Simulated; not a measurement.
CaSe:
```xyz
4
Lattice="4.0979 0.0000 0.0000 0.0000 4.0979 0.0000 0.0000 0.0000 33.0000" Properties=species:S:1:pos:R:3 pbc="T T F"
Ca     0.0000     2.0489    15.1261
Se     2.0489     0.0000    14.9351
Se     0.0000     2.0489    18.0649
Ca     2.0489     0.0000    17.8739
```
The layer is periodic in x and y and isolated along z.

Relaxed with r²SCAN+D4.

**Question.** All from r²SCAN+D4 in a plane-wave PAW code, unless another level is named. Give the gap with spin–orbit coupling.

**Answer.** 2.72 eV.

**Question.** And the HSE06 gap on the r²SCAN+D4 cell?

**Answer.** 3.37 eV.

**Question.** Give the ionisation potential (Kohn–Sham).

**Answer.** 5.11 eV.

**Question.** And the HSE06 ionisation potential?

**Answer.** 5.43 eV.

**Question.** Next, the hole effective masses at Γ, along x (towards X) and without spin–orbit coupling?

**Answer.** band 1: 0.85 mₑ; band 2: 0.24 mₑ. The two bands meet at Γ and are warped, so the masses differ along the diagonal. Spin–orbit coupling splits them at Γ and changes the masses.

Space group P4/nmm (square). The layer was typed in or built on a layer type; whether it exists free-standing was not checked. The r²SCAN+D4 relaxation kept the symmetry of its start; whether a distortion lowers the energy is not shown. Scalar-relativistic: spin–orbit coupling is off unless named, which matters more the heavier the elements.

Potentials: the later of the program's two PAW sets.
